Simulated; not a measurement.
AgW (rock salt, Fm-3m) at seven volumes, DFT-PBEsol with PAW potentials, scaled uniformly. One row is withheld.

| V (Å³/atom) | P (GPa) |
|---|---|
| 16.617 | ? |
| 17.165 | 12.47 |
| 17.713 | 5.69 |
| 18.260 | -0.01 |
| 18.808 | -4.78 |
| 19.356 | -8.78 |
| 19.904 | -12.12 |

**Question.** Fit the shown pressures and predict the withheld one.

**Answer.** P = (3/2)B₀(x^(7/2) − x^(5/2))[1 + (3/4)(B′ − 4)(x − 1)] with x = (V₀/V)^(2/3). Least squares on the six rows gives V₀ = 18.259 Å³/atom, B₀ = 173 GPa, B′ = 4.89. At V = 16.617, x = 1.0648 and P = 20.54 GPa. The run itself gave 20.54 GPa.

The start of the workflow was typed in or built on a structure type; neither database checked (COD, Materials Project) lists it. Its standing as an ambient phase is unchecked. The cell was relaxed with PBEsol under the symmetry of its start. At this level the phase is mechanically unstable. The run is not spin-polarised. Its formation energy is positive at this level, so the cell may be metastable or incomplete. Spin–orbit coupling is left out wherever it is not named.

Potentials: the earlier of the program's two PAW sets. The files were generated under PBE; for other functionals the program regenerates the frozen cores, and for LDA and PBEsol the local potential too.
